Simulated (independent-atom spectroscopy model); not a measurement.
# Simulated characterisation of Cr₆Si₇Ni₁₆

Density 7.122 g/cm³ (from a DFT-relaxed cell); formula mass 1450 g/mol; mass fractions Cr 21.6 %, Si 13.6 %, Ni 64.9 %.

**Electron mean free paths.** Computed with TPP-2M (inelastic) and free-atom Dirac partial waves (elastic, transport); the effective attenuation length for overlayers is L = λ(1 − 0.738 ω) with albedo ω = λ/(λ + λ_tr). The TPP-2M gap parameter is set to 0, which shortens the paths if the solid is an insulator. Both formulas are extrapolated above 2 keV.

TPP-2M valence count per formula unit: 224; free-electron plasmon energy 30.2 eV.

```csv
energy (eV),inelastic λ (nm),elastic (nm),transport (nm),albedo,attenuation length (nm)
200,0.602,0.317,0.756,0.443,0.405
700,1.32,0.607,2.77,0.322,1.00
846,1.51,0.677,3.55,0.299,1.18
1000,1.71,0.745,4.42,0.279,1.36
1200,1.96,0.830,5.68,0.257,1.59
2000,2.92,1.13,11.7,0.199,2.49
3000,4.04,1.47,21.5,0.158,3.57
3060,4.10,1.49,22.2,0.156,3.63
```

**X-ray fluorescence.** Calculated with the Sherman equation for a thick sample under monochromatic light: primary fluorescence only, ideal detector. Only a fixed set of main lines is modelled (Kα, Kβ; from Sc Lℓ, Lη, Lα, Lβ1-4,6,15, Lγ1-3; from Gd Mα and Mβ, which are rough), and Siegbahn partners within 80 eV are merged at their weighted mean. Lines under 1 keV or 0.3 % are left out.

Conditions: 22.163 keV photons, incidence 45°, take-off 45° from the surface.

```
energy (keV)  assignment  relative intensity  depth (μm)
       5.412    Cr Kα1,2                12.5         6.3
       5.947    Cr Kβ1,3                 2.0         7.8
       7.472    Ni Kα1,2               100.0         7.2
       8.265    Ni Kβ1,3                17.6         9.4
```

The depth is the 1/e sampling depth of each line in this geometry.

**Photoelectron survey.** Peak areas are calculated for a homogeneous solid (computed cross sections, dipole angular factors, TPP-2M paths, tabulated binding energies of the elements, no chemical shifts). The TPP-2M gap parameter is set to 0, which shortens the paths if the solid is an insulator. At this photon energy non-dipole terms are ignored and TPP-2M is extrapolated. Listed are full shells bound by more than 14 eV, with kinetic energy above 150 eV and area above 1 % of the strongest (a doublet is listed only if both partners pass the cuts on binding and kinetic energy, and then whole if its stronger partner passes 1 %); Auger lines and the 2s levels of N, O and F are left out, and shallow levels are bands in real solids.

Conditions: photon energy 2984.3 eV, 90° between source and analyser.

```tsv
binding energy (eV)	assignment	relative intensity
42.2	Cr 3p	3.9
66.2	Ni 3p3/2	14.6
68.0	Ni 3p1/2	7.7
74.1	Cr 3s	3.8
99.2	Si 2p3/2	1.3
99.8	Si 2p1/2	0.66
110.8	Ni 3s	16.0
149.7	Si 2s	5.7
574.1	Cr 2p3/2	19.7
583.8	Cr 2p1/2	10.3
696.0	Cr 2s	22.5
852.7	Ni 2p3/2	100.0
870.0	Ni 2p1/2	52.2
1008.6	Ni 2s	78.2
1839.0	Si 1s	48.6
```

**Photon attenuation.** Calculated by the mixture rule from the Elam, Ravel and Sieber tables (narrow beam).

```
hν (keV)  μ/ρ (cm²/g)  half-value layer (mm)  photo (%)  coherent (%)  incoherent (%)
    5.61        126.0                0.00773       98.2           1.8             0.0
      20        25.89                 0.0376       97.5           2.0             0.5
      40        3.694                  0.263       91.4           4.9             3.7
      50        1.999                  0.487       86.8           6.2             7.0
   140.5       0.2191                   4.44       33.8           9.2            57.0
     200       0.1496                   6.50       16.9           6.9            76.3
     298       0.1130                   8.62        6.8           4.2            89.0
     303       0.1119                   8.70        6.6           4.1            89.3
     511      0.08525                   11.4        2.0           1.9            96.0
   661.7      0.07521                   12.9        1.2           1.3            97.5
```
